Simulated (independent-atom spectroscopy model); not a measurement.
## X-ray fluorescence of Na₂LiNiF₆

Material: Na₂LiNiF₆, density 3.233 g/cm³ (from a DFT-relaxed cell). Calculated with the Sherman equation for a thick sample under monochromatic light: primary fluorescence only, ideal detector. Only a fixed set of main lines is modelled (Kα, Kβ; from Sc Lℓ, Lη, Lα, Lβ1-4,6,15, Lγ1-3; from Gd Mα and Mβ, which are rough), and Siegbahn partners within 80 eV are merged at their weighted mean. Lines under 1 keV or 0.3 % are left out.

Conditions: 59.54 keV photons, incidence 90°, take-off 30° from the surface.

| energy (keV) | assignment | relative intensity | depth (μm) |
| --- | --- | --- | --- |
| 7.472 | Ni Kα1,2 | 100.0 | 46 |
| 8.265 | Ni Kβ1,3 | 18.1 | 62 |

The depth is the 1/e sampling depth of each line in this geometry.

No peak is listed for Na, Li, F: its lines are not excited, lie outside the range or fall under the cut.
